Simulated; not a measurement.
C:
Space group P6₂22 (No. 180); a = b = 2.592 Å, c = 2.783 Å, α = β = 90.00°, γ = 120.00°

```json
[
 {"atom": "C", "site": "3c", "symmetry": "222", "x": "0.5000", "y": "0.0000", "z": "0.0000"}
]
```

Relaxed with PBEsol.

### Question
Give the optical modes at the zone centre with their infrared activity from DFPT, DFT-PBEsol with PAW potentials.

### Answer
Transverse frequencies, without the LO–TO term; a row sums one degenerate level.

| ω (cm⁻¹) | degeneracy | IR ((D/Å)²/amu) | activity | symmetry |
|---|---|---|---|---|
| 879 | 1 | 0.00 | IR-inactive | B1 |
| 966 | 2 | 0.38 | IR | E1 |
| 1086 | 1 | 0.00 | IR-inactive | B2 |
| 1131 | 2 | 0.00 | IR-inactive | E2 |

### Question
How high does the top mode go among those that the LO–TO term moves?

### Answer
968 cm⁻¹ for q along x, 968 cm⁻¹ for q along y.

Space group P6_222. The start of the workflow was typed in or built on a structure type; neither database checked (COD, Materials Project) lists it. It is not the phase usual at ambient conditions (space group No. 194, 227). Symmetry was held in the PBEsol relaxation; phonons on a q-mesh show no instability.

Potentials: the earlier of the program's two PAW sets. The files were generated under PBE; for other functionals the program regenerates the frozen cores, and for LDA and PBEsol the local potential too.
